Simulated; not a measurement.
InAgTe₂:
```xyz
8
Lattice="-3.2600 3.2600 6.4175 3.2600 -3.2600 6.4175 3.2600 3.2600 -6.4175" Properties=species:S:1:pos:R:3 pbc="T T T"
In     0.0000     0.0000     6.4175
In     3.2600     0.0000     3.2087
Te     1.6100     1.6300     1.6044
Te    -1.6300     1.6500     4.8131
Te     1.6500     1.6300     8.0218
Te     4.8901     1.6100    -1.6044
Ag     0.0000     0.0000     0.0000
Ag     0.0000     3.2600     3.2087
```

Relaxed with r²SCAN. The unnamed program at the r²SCAN level (PAW) gives a gap of 0.55 eV.

Task: What gap does HSE06 give on the same cell (PAW)?

Result: 0.95 eV, 0.40 eV more. The hybrid was solved on a coarser mesh and at special points; the gap given is the minimum over both.

```csv
k,v1 r²SCAN,c1 r²SCAN,v1 HSE06,c1 HSE06
Γ,0.00,0.55,0.00,0.95
M,-0.96,1.82,?,?
X,-0.52,1.28,-0.58,1.73
P,-0.75,1.60,-0.81,2.05
N,-0.58,2.05,?,?
S0,-0.59,1.93,?,?
R,-0.72,1.51,?,?
```

Task: Top valence (v1) and lowest conduction level (c1) in eV from each method's valence maximum (which need not be a listed point): supply the withheld HSE06 values.

Result: 
- M, v1 HSE06: -1.04
- M, c1 HSE06: 2.30
- S0, v1 HSE06: -0.65
- S0, c1 HSE06: 2.41
- R, v1 HSE06: -0.78
- R, c1 HSE06: 1.96
- N, v1 HSE06: -0.64
- N, c1 HSE06: 2.55

Cost on shared cores: the r²SCAN run (SCF on a 6×6×6 mesh, then bands and DOS) around 14 core-minutes (rough), the HSE06 run (SCF on 4×4×4, then a few points) around 20 core-minutes (rough); the tasks are unlike.

Space group I-42d (chalcopyrite). The r²SCAN relaxation kept the symmetry of its start. The run is not spin-polarised. Scalar-relativistic: spin–orbit coupling is off unless named, which matters more the heavier the elements.

Potentials: the later of the program's two PAW sets.
